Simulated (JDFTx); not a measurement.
An input for JDFTx (a modified build) (YSi(010), linear PCM (GLSSA13), water, 1 M NaCl; bohr, hartree) and the course of its log:

```
lattice \
  7.2445485577 0.0000000000 0.0000000000 \
  0.0000000000 8.1005000058 0.0000000000 \
  0.0000000000 0.0000000000 45.9203448284
coords-type Lattice
ion Si 0.7500000000 0.0000000000 -0.1420137392 0
ion Si 0.2500000000 0.0000000000 -0.0758776180 0
ion Si 0.7500000000 0.5000000000 0.0758776180 0
ion Si 0.2500000000 0.5000000000 0.1420137392 0
ion Y 0.2500000000 0.5000000000 -0.1668407455 0
ion Y 0.7500000000 0.5000000000 -0.0475626730 0
ion Y 0.2500000000 0.0000000000 0.0475626730 0
ion Y 0.7500000000 0.0000000000 0.1668407455 0
ion-species pseudo/si_pbe_v1.upf
ion-species pseudo/y_pbe_v1.4.upf
elec-cutoff 20 100
elec-ex-corr gga-PBE
coulomb-interaction Slab 001
coulomb-truncation-embed 0 0 0
kpoint-folding 6 6 1
elec-smearing Fermi 0.01
elec-n-bands 44
electronic-scf nIterations 100 energyDiffThreshold 1e-08
fluid LinearPCM
pcm-variant GLSSA13
fluid-solvent H2O
fluid-cation Na+ 1
fluid-anion Cl- 1
fluid-minimize nIterations 400 knormThreshold 1e-11
wavefunction read vac.wfns
elec-initial-eigenvals vac.eigenvals
dump-name f0.$VAR
dump End State Ecomponents EigStats BandEigs Forces ElecDensity IonicPositions Fillings Kpoints Dtot FluidDebug BoundCharge FluidDensity
```

```
[one cycle in 5 is shown, and the last three; fluid-solver lines are left out]
	FillingsUpdate:  mu: -0.077990308  nElectrons: 60.000000
SCF: Cycle:  0   F: -170.182279043109446   dF: -2.165e-03   |Residual|: 1.318e-02   |deigs|: 1.157e-03
	FillingsUpdate:  mu: -0.046638549  nElectrons: 60.000000
SCF: Cycle:  5   F: -170.191925901639564   dF: +4.361e-04   |Residual|: 7.643e-03   |deigs|: 5.252e-04
	FillingsUpdate:  mu: -0.037381492  nElectrons: 60.000000
SCF: Cycle: 10   F: -170.186148748010993   dF: -4.475e-03   |Residual|: 1.121e-02   |deigs|: 2.858e-03
	FillingsUpdate:  mu: -0.021501587  nElectrons: 60.000000
SCF: Cycle: 15   F: -170.128022963770889   dF: +5.152e-02   |Residual|: 2.462e-02   |deigs|: 7.899e-03
	FillingsUpdate:  mu: -0.025947431  nElectrons: 60.000000
SCF: Cycle: 20   F: -170.186086519912806   dF: -2.329e-03   |Residual|: 1.073e-02   |deigs|: 2.882e-04
	FillingsUpdate:  mu: -0.025678636  nElectrons: 60.000000
SCF: Cycle: 25   F: -170.185650202890059   dF: -8.543e-03   |Residual|: 1.145e-02   |deigs|: 6.514e-03
	FillingsUpdate:  mu: -0.022134485  nElectrons: 60.000000
SCF: Cycle: 30   F: -170.179119930327175   dF: -1.422e-03   |Residual|: 1.387e-02   |deigs|: 7.930e-04
	FillingsUpdate:  mu: -0.022261029  nElectrons: 60.000000
SCF: Cycle: 35   F: -170.173513237615794   dF: -3.147e-03   |Residual|: 1.557e-02   |deigs|: 3.230e-03
	FillingsUpdate:  mu: -0.036171446  nElectrons: 60.000000
SCF: Cycle: 40   F: -170.190995332711339   dF: +4.459e-04   |Residual|: 8.517e-03   |deigs|: 4.399e-03
	FillingsUpdate:  mu: -0.035508573  nElectrons: 60.000000
SCF: Cycle: 45   F: -170.193055102747422   dF: +2.440e-03   |Residual|: 5.966e-03   |deigs|: 1.137e-02
	FillingsUpdate:  mu: -0.010337829  nElectrons: 60.000000
SCF: Cycle: 50   F: -169.977638527494094   dF: -9.265e-01   |Residual|: 4.342e-02   |deigs|: 2.553e-02
	FillingsUpdate:  mu: -0.046801763  nElectrons: 60.000000
SCF: Cycle: 55   F: -170.122163649067119   dF: +4.206e-02   |Residual|: 2.484e-02   |deigs|: 1.887e-03
	FillingsUpdate:  mu: -0.046009654  nElectrons: 60.000000
SCF: Cycle: 60   F: -170.103901626547497   dF: +1.377e-02   |Residual|: 2.685e-02   |deigs|: 5.227e-04
	FillingsUpdate:  mu: -0.046265007  nElectrons: 60.000000
SCF: Cycle: 65   F: -170.196542313192310   dF: -4.435e-04   |Residual|: 6.385e-03   |deigs|: 4.268e-03
	FillingsUpdate:  mu: -0.048665673  nElectrons: 60.000000
SCF: Cycle: 70   F: -170.196621637590027   dF: -6.475e-04   |Residual|: 6.286e-03   |deigs|: 1.738e-03
	FillingsUpdate:  mu: -0.058227628  nElectrons: 60.000000
SCF: Cycle: 75   F: -170.199613375589820   dF: -2.225e-03   |Residual|: 7.351e-03   |deigs|: 9.708e-03
	FillingsUpdate:  mu: -0.031192947  nElectrons: 60.000000
SCF: Cycle: 80   F: -170.193950451437900   dF: +3.131e-03   |Residual|: 6.994e-03   |deigs|: 1.642e-02
	FillingsUpdate:  mu: -0.036917490  nElectrons: 60.000000
SCF: Cycle: 85   F: -170.192340852777932   dF: -2.669e-02   |Residual|: 8.154e-03   |deigs|: 5.564e-03
	FillingsUpdate:  mu: -0.046322258  nElectrons: 60.000000
SCF: Cycle: 90   F: -170.197008655154690   dF: +3.354e-04   |Residual|: 7.537e-03   |deigs|: 9.559e-04
	FillingsUpdate:  mu: -0.050747416  nElectrons: 60.000000
SCF: Cycle: 95   F: -170.188507020194265   dF: +1.741e-03   |Residual|: 1.313e-02   |deigs|: 1.123e-03
	FillingsUpdate:  mu: -0.040323089  nElectrons: 60.000000
SCF: Cycle: 97   F: -170.194457590612984   dF: +7.281e-03   |Residual|: 1.161e-02   |deigs|: 1.950e-02
	FillingsUpdate:  mu: -0.041183693  nElectrons: 60.000000
SCF: Cycle: 98   F: -170.194267948688633   dF: +1.896e-04   |Residual|: 1.208e-02   |deigs|: 9.285e-04
	FillingsUpdate:  mu: -0.043492068  nElectrons: 60.000000
SCF: Cycle: 99   F: -170.195783185942673   dF: -1.515e-03   |Residual|: 1.111e-02   |deigs|: 2.601e-03
SCF: None of the convergence criteria satisfied after 100 iterations.
IonicMinimize: Iter:   0  F: -170.195783185942673  |grad|_K:  0.000e+00
IonicMinimize: Converged (|grad|_K<1.000000e-04).
```

This run gave no converged result. The electronic loop ended without meeting its threshold, so the last energy, levels and forces aren't results.
